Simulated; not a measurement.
A scan (energy against volume; even scaling of the relaxed cell, symmetry kept) gave these values. Level of theory: PBEsol (plane waves to 420 eV, PAW, scalar-relativistic).

The bulk modulus at fixed cell shape B₀ (third-order Birch-Murnaghan fit) is 211 GPa and the pressure derivative B₀′ (fit) is 4.4. The equilibrium volume of the fit comes out as 11.05 Å³/atom.

Question: Of these crystals, all scanned alike, which one is it?
A) hypothetical BN (space group P6_422)
B) Al₃Pt₂ (space group P-3m1)
C) Ti₄AlN₃ (space group P6_3/mmc)
D) Ga₂S₃ (space group Cc)

Answer: C, Ti₄AlN₃ (space group P6_3/mmc). The others have, for the bulk modulus at fixed cell shape: Al3Pt2 165 GPa, Ga2S3 36.3 GPa, BN 390 GPa

Al3Pt2 is run without spin polarisation. All were relaxed with their symmetry unable to fall. BN was placed on the given prototype; in this space group it isn't among the measured cells at hand, so it is a hypothetical phase, unless it forms under other conditions; the measured ambient cells at hand have space group No. 186 or 194 or 216. Spin-orbit coupling is left out. The relaxation of BN began in P3_121 and ended in this group. This structure of Al3Pt2 comes from the Materials Project and wasn't matched to a measured cell, so whether it has been observed is unchecked. Ti4AlN3 is run without spin polarisation. With the shape held, the modulus is that of even scaling; a crystal free to change shape is softer.

(Under strain, the slope of the energy per volume gives the stress and its curvature an elastic modulus.)
